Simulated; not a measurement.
**Calculated field gradients at the nuclei for Ru at a changed volume**

The cell is a COD entry, relaxed with PBE at fixed cell and then changed (volume scaled by 1.02, ions relaxed).

```yaml
crystal:
  lattice:
    - [2.72372, 0.00000, 0.00000]
    - [-1.36186, 2.35881, 0.00000]
    - [0.00000, 0.00000, 4.31026]
  atoms:
    - { symbol: Ru, position: [0.33333, 0.66667, 0.25000] }
    - { symbol: Ru, position: [0.66667, 0.33333, 0.75000] }
```

Sites (sets of like atoms) are named by element and the number of their first atom in this list.

Computed with an electronic-structure code: DFT, PBE, plane waves and PAW, scalar-relativistic, 420 eV cutoff, Γ-centred 20×20×11 k-points, Fermi–Dirac smearing 0.05 eV.

V_zz is the principal component of the electric field gradient with the largest magnitude, η = (V_xx − V_yy)/V_zz and C_Q = eQV_zz/h.

⁹⁹Ru: I = 5/2, Q = 79.00 mb. Nuclear quadrupole moments: year-2017 set (Pyykkö).

Problem. Give the quadrupolar parameters of the distinct sites.

Solution. 

| site | atoms (order as listed) | first shell | V_xx, V_yy, V_zz (10²¹ V/m²) | η | C_Q (MHz) |
| --- | --- | --- | --- | --- | --- |
| Ru | 1, 2 | 12 Ru at 2.67–2.72 Å | 0.57, 0.57, -1.14 | 0.00 | -2.19 |

An axis of threefold or higher order runs through Ru, so V_zz lies along it and η is zero.

The run finds no gap above 0.1 eV (a metal, or nearly one), so the gradients can move by 10 % or more with the k-mesh. Without spin–orbit coupling (the program notes it for Ru) the gradients can shift by some per cent, and by up to a factor of two, as the program warns. With these PAW files V_zz is typically within 2 to 3 % of all-electron values, but misses above 10 % occur on Ru.

Time and hardware: the run behind this (2 atoms in its input) needed 4.7 s of wall time on one thread of Intel Xeon 6975P-C (Granite Rapids), with a peak memory of 0.52 GiB. The command was `dft run input.yaml --threads 1 --pin off --max-ram 3072MiB --backend cpu --events-out ev --progress --plain --runs-dir out`. The host was shared with other jobs. The program was a development build.
